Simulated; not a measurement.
A starting guess for Si₃P₄:

```yaml
crystal:
  lattice:
    - [0.00000, 4.79900, 4.79900]
    - [4.79900, 0.00000, 4.79900]
    - [4.79900, 4.79900, 0.00000]
  atoms:
    - { symbol: Si, position: [0.62500, 0.62500, 0.62500] }
    - { symbol: Si, position: [0.12500, 0.62500, 0.62500] }
    - { symbol: Si, position: [0.62500, 0.12500, 0.62500] }
    - { symbol: Si, position: [0.62500, 0.62500, 0.12500] }
    - { symbol: Si, position: [0.25000, 0.25000, 0.25000] }
    - { symbol: Si, position: [0.00000, 0.00000, 0.00000] }
    - { symbol: P, position: [0.86260, 0.86260, 0.86260] }
    - { symbol: P, position: [0.41220, 0.86260, 0.86260] }
    - { symbol: P, position: [0.86260, 0.41220, 0.86260] }
    - { symbol: P, position: [0.86260, 0.86260, 0.41220] }
    - { symbol: P, position: [0.38740, 0.38740, 0.38740] }
    - { symbol: P, position: [0.83780, 0.38740, 0.38740] }
    - { symbol: P, position: [0.38740, 0.83780, 0.38740] }
    - { symbol: P, position: [0.38740, 0.38740, 0.83780] }
```

Question: What pressure and largest force component does PBE (plane waves, PAW) find here?

Answer: 13.2 GPa and 0.81 eV/Å.

Question: Cell and atoms are relaxed under the start's symmetry. What changes?

Answer: The volume grows by 9.7 % and the energy changes by -75 meV/atom; space group Fd-3m. Structure at the end of this first relaxation, on a coarse k-mesh:
```yaml
crystal:
  lattice:
    - [0.00000, 4.94869, 4.94869]
    - [4.94869, 0.00000, 4.94869]
    - [4.94869, 4.94869, 0.00000]
  atoms:
    - { symbol: Si, position: [0.62500, 0.62500, 0.62500] }
    - { symbol: Si, position: [0.12500, 0.62500, 0.62500] }
    - { symbol: Si, position: [0.62500, 0.12500, 0.62500] }
    - { symbol: Si, position: [0.62500, 0.62500, 0.12500] }
    - { symbol: Si, position: [0.25000, 0.25000, 0.25000] }
    - { symbol: Si, position: [0.00000, 0.00000, 0.00000] }
    - { symbol: P, position: [0.86531, 0.86531, 0.86531] }
    - { symbol: P, position: [0.40406, 0.86531, 0.86531] }
    - { symbol: P, position: [0.86531, 0.40406, 0.86531] }
    - { symbol: P, position: [0.86531, 0.86531, 0.40406] }
    - { symbol: P, position: [0.38469, 0.38469, 0.38469] }
    - { symbol: P, position: [0.84594, 0.38469, 0.38469] }
    - { symbol: P, position: [0.38469, 0.84594, 0.38469] }
    - { symbol: P, position: [0.38469, 0.38469, 0.84594] }
```

The start of the workflow was typed in or built on a structure type; neither database checked (COD, Materials Project) lists it. Its standing as an ambient phase is unchecked. Symmetry was held in the PBE relaxation; whether a distortion lowers the energy is not shown.

Potentials: the earlier of the program's two PAW sets.
